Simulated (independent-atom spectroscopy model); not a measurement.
X-ray reflectivity of Hf / Si

Simulated: specular X-ray reflectivity by Parratt recursion with Névot-Croce roughness and Henke factors; no beam divergence or background; θ is the grazing angle of incidence, not 2θ. Photon energy 10000 eV; layers from the top.

```csv
layer,density (g/cm³),thickness (nm),roughness of its top (nm)
Hf,13,14,0.6
Si,2.33,substrate,0.68
```

(θ (°), log₁₀ R): (0.100, -0.04), (0.150, -0.07), (0.200, -0.10), (0.250, -0.14), (0.300, -0.22), (0.350, -0.40), (0.400, -0.93), (0.450, -1.56), (0.500, -1.36), (0.550, -1.64), (0.600, -2.42), (0.650, -2.48), (0.700, -2.18), (0.750, -2.32), (0.800, -2.89), (0.850, -3.52), (0.900, -3.00), (0.950, -2.90), (1.000, -3.17), (1.050, -3.86), (1.100, -4.05), (1.150, -3.61), (1.200, -3.60), (1.250, -3.92), (1.300, -4.64), (1.350, -4.60), (1.400, -4.26), (1.450, -4.29), (1.500, -4.64), (1.550, -5.31), (1.600, -5.21), (1.650, -4.93), (1.700, -4.99), (1.750, -5.35), (1.800, -5.95), (1.850, -5.86), (1.900, -5.63), (1.950, -5.71), (2.000, -6.06), (2.050, -6.59), (2.100, -6.55), (2.150, -6.37), (2.200, -6.46), (2.250, -6.80), (2.300, -7.27), (2.350, -7.28), (2.400, -7.15), (2.450, -7.25), (2.500, -7.57), (2.550, -7.99)

The reflectivity stays below one half from 0.35° on. Away from its ends the grid shows 9 minima deeper than 0.02 in log₁₀ R, and log₁₀ R is -8.0 at 2.55°.
